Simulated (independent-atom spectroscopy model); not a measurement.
X-ray reflectivity of TiO₂ / SrTiO₃

Model calculation of the specular X-ray reflectivity by Parratt recursion with Névot-Croce roughness and Henke factors; no beam divergence or background; θ is the grazing angle of incidence, not 2θ. Photon energy 8047.8 eV; layers from the top.

| layer | density (g/cm³) | thickness (nm) | roughness of its top (nm) |
| --- | --- | --- | --- |
| TiO₂ | 4.16 | 2.51 | 0.7 |
| SrTiO₃ | 5.12 | substrate | 0.33 |

```tsv
θ (°)	log₁₀ R
0.1	-0.01
0.15	-0.02
0.2	-0.04
0.25	-0.06
0.3	-0.13
0.35	-0.89
0.4	-1.37
0.45	-1.73
0.5	-2.03
0.55	-2.29
0.6	-2.54
0.65	-2.76
0.7	-2.98
0.75	-3.18
0.8	-3.37
0.85	-3.54
0.9	-3.70
0.95	-3.85
1	-3.98
1.05	-4.09
1.1	-4.19
1.15	-4.27
1.2	-4.35
1.25	-4.42
1.3	-4.49
1.35	-4.56
1.4	-4.63
1.45	-4.71
1.5	-4.78
1.55	-4.86
1.6	-4.94
1.65	-5.03
1.7	-5.13
1.75	-5.23
1.8	-5.33
1.85	-5.44
1.9	-5.56
1.95	-5.68
2	-5.81
2.05	-5.95
```

The reflectivity stays below one half from 0.35° on. Away from its ends the grid shows no minima deeper than 0.02 in log₁₀ R, and log₁₀ R is -6.0 at 2.05°.
